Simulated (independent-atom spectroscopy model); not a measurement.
Sr₃ErRhO₆: ion backscattering

Material: Sr₃ErRhO₆, density 6.531 g/cm³ (from a DFT-relaxed cell). Calculated for a thin film: kinematic factor at the mean atomic weight, Rutherford cross section in the laboratory frame with L'Ecuyer screening, area = atoms × cross section. Energy loss, isotope splitting and nuclear resonances are left out, resolution is ideal, and atoms about as light as the ion give no peak.

Conditions: 1 MeV ⁴He ions, scattering angle 150°.

| energy (keV) | assignment | relative intensity | kinematic factor | cross section (b/sr) |
| --- | --- | --- | --- | --- |
| 385 | O | 7.6 | 0.3848 | 0.340 |
| 843 | Sr | 94.9 | 0.8431 | 8.46 |
| 865 | Rh | 44.2 | 0.8648 | 11.8 |
| 915 | Er | 100.0 | 0.9145 | 26.7 |

Q: How do the shares of the listed intensity compare with the atomic fractions?

A: Er: 40.5 % of the intensity, 9.1 % of the atoms; Sr: 38.4 % of the intensity, 27.3 % of the atoms; Rh: 17.9 % of the intensity, 9.1 % of the atoms; O: 3.1 % of the intensity, 54.5 % of the atoms. The Rutherford cross section grows roughly as Z².
